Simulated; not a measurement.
CaI$_{2}$:
```xyz
3
Lattice="4.4330 0.0000 0.0000 -2.2165 3.8391 0.0000 0.0000 0.0000 6.9226" Properties=species:S:1:pos:R:3 pbc="T T T"
Ca     0.0000     0.0000     0.0000
I      0.0000     2.5594     1.7822
I      2.2165     1.2797     5.1404
```

Relaxed with PBE+D3(BJ). Special points in fractions of this cell's reciprocal vectors: Γ (0.000, 0.000, 0.000); M (0.500, 0.000, 0.000); K (0.333, 0.333, 0.000); A (0.000, 0.000, 0.500); L (0.500, 0.000, 0.500); H (0.333, 0.333, 0.500).

Q: List the band energies nearest the valence-band maximum at these points for the unnamed program at the PBE+D3(BJ) with spin–orbit coupling level (PAW).

A: In eV from the valence-band maximum; about four levels below and three above (degenerate sets whole), none deeper than 8.9 eV; points with the same levels are listed once.

```json
[
 {"k": "Γ", "below": "-0.16 -0.16 0.00 0.00", "above": "3.94 3.94 4.09 4.09 4.09 4.09"},
 {"k": "M", "below": "-1.25 -1.25 -0.98 -0.98", "above": "3.12 3.12 4.98 4.98"},
 {"k": "K", "below": "-1.45 -1.45 -1.27 -1.27", "above": "4.23 4.23 4.56 4.56"},
 {"k": "A", "below": "-0.82 -0.82 -0.33 -0.33", "above": "3.96 3.96 4.04 4.04 4.04 4.04"},
 {"k": "L", "below": "-1.09 -1.09 -0.76 -0.76", "above": "3.27 3.27 4.97 4.97"},
 {"k": "H", "below": "-1.09 -1.09 -0.92 -0.92", "above": "4.40 4.40 4.45 4.45"}
]
```

Space group P-3m1 (CdI2 type). The first step of the workflow began from a Materials Project structure, measured or hypothetical; the Crystallography Open Database files this formula in space group No. 164, but the cells were not matched. Its standing as an ambient phase is unchecked. The PBE+D3(BJ) relaxation kept the symmetry of its start; phonons on a q-mesh show no instability.

Potentials: the later of the program's two PAW sets.
